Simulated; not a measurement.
Which magnetic order does EuIn (P4/mmm) prefer in this cell?

```yaml
crystal:
  lattice:
    - [0.00000, 3.79456, 4.30074]
    - [3.79456, 0.00000, 0.00000]
    - [0.00000, 3.79456, -4.30074]
  atoms:
    - { symbol: Eu, position: [0.00000, 0.00000, 0.00000] }
    - { symbol: Eu, position: [0.50000, 0.00000, 0.50000] }
    - { symbol: In, position: [0.50000, 0.50000, 0.00000] }
    - { symbol: In, position: [0.00000, 0.50000, 0.50000] }
```

The source of the geometry is a structure from the Materials Project, repeated to hold the magnetic orders; atoms and cell stay fixed.

Functional, mesh and filling: PBE, 6×9×6 k mesh, Fermi–Dirac smearing of 0.05 eV. PAW means the program on its default frozen-core files; LAPW is all-electron LAPW. Site moments are integrated in spheres about the atoms, whose radii differ between the methods. Start moments of the first PAW run (μB): Eu1 7, Eu2 7.

Energies count from the run that starts all moments parallel. Patterns list the atoms that start with 0.5 μB or more.

```
     start  ΔF PAW (meV/atom)  ΔF LAPW (meV/atom)  largest moment, PAW (μB)  M, PAW (μB/cell)  order at the end, PAW  P, PAW (GPa)
Eu1↑, Eu2↑                0.0                 0.0                      6.84             14.16                   kept          -0.2
Eu1↑, Eu2↓               -4.5                -4.5                      6.85              0.00                   kept          -0.3
```

Q: Map the PAW energies of the orders that kept their pattern on E = −Σ J s_i s_j over ordered pairs, with couplings only between Eu atoms 3.79 Å apart. What J follows?

A: Per Eu atom, ΔE = Σ J·(n_parallel state − n_order), where n is the mean of Σ s_i s_j over a shell: Eu1↑, Eu2↓ has ΔE = -9.0 meV and Δn = 4.0. This gives J(3.79 Å) = -2.26 meV, which fits exactly since there are as many orders as couplings. All other shells are lumped into these numbers, so they are effective couplings.

The lowest of these ends as follows. Site moments (μB): Eu1 6.85, Eu2 -6.85, In3 0.00, In4 0.00. Cell moment 0.00 μB. Orders of other supercells weren't tried and can lie lower.

Without U a semilocal functional puts the f levels too near the Fermi level, which can change moments and the order of magnetic states; site and cell moments are spin moments. Spin–orbit coupling is left out although heavy atoms are present. With open f shells a run can end in a state that isn't the lowest. These are results for the start and cell typed. The real compound can order otherwise, in a larger cell, or not at all, since semilocal functionals at zero temperature often overstate magnetism. Left out because it may lie on a higher state: PAW, no spin polarisation.

Run times: 4 timed runs behind this (inputs of 4 atoms) took 16 to 80 s of wall time each, on 2 threads of Intel Xeon Platinum 8581C (Emerald Rapids). Launch command: `dft run input.yaml --threads 2 --pin off --max-ram 6144MiB --backend cpu --events-out ev --progress --plain --runs-dir out`. The hosts were shared, so the times are rough. The program was a development build.
